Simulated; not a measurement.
GaN:
```cif
data_Ga2N2
_chemical_formula_sum 'Ga2 N2'
_space_group_name_H-M_alt 'P63mc'
_space_group_IT_number 186
_space_group_name_Hall 'P 6c -2c'
_cell_length_a 3.18504
_cell_length_b 3.18504
_cell_length_c 5.17863
_cell_angle_alpha 90.000
_cell_angle_beta 90.000
_cell_angle_gamma 120.000
loop_
_atom_site_label
_atom_site_type_symbol
_atom_site_symmetry_multiplicity
_atom_site_Wyckoff_symbol
_atom_site_fract_x
_atom_site_fract_y
_atom_site_fract_z
_atom_site_occupancy
Ga1 Ga 2 b 0.66667 0.33333 0.49889 1
N1 N 2 b 0.33333 0.66667 0.37611 1
```

This is the HSE06-relaxed structure.

Problem. All from plane-wave PAW HSE06, unless another level is named. Give the Bader charges.

Solution. Ga +1.67, N -1.67 e.

Space group P6_3mc (wurtzite). The cell was relaxed with HSE06 under the symmetry of its start.

Potentials: the earlier of the program's two PAW sets. The files were generated under PBE; for other functionals the program regenerates the frozen cores, and for LDA and PBEsol the local potential too.
